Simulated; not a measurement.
Question: Ga3Ni2 (La2O3 or Ni2Al3 type, P-3m1) is relaxed with DFT-r²SCAN with PAW potentials. What lattice parameters of the conventional cell result?

Answer: a = 4.022 Å, c = 4.848 Å.

Question: Give the free coordinates with the occupied sites.

Answer: In one choice of origin and axes:

| atom | site | symmetry | x | y | z |
|---|---|---|---|---|---|
| Ga | 2d | 3m. | 0.6667 | 0.3333 | 0.3594 |
| Ga | 1a | -3m. | 0.0000 | 0.0000 | 0.0000 |
| Ni | 2d | 3m. | 0.3333 | 0.6667 | 0.1420 |

The workflow started from a Materials Project entry (that database holds measured and hypothetical structures alike); the Crystallography Open Database files this formula in space group No. 164, but the cells were not matched. Whether it is the stable phase at ambient conditions was not checked. Symmetry was held in the r²SCAN relaxation; whether a distortion lowers the energy is not shown. The run is not spin-polarised. Axis ratios of metals converge slowly with the k-mesh, so a and c are less sure than the volume.

Potentials: the later of the program's two PAW sets.
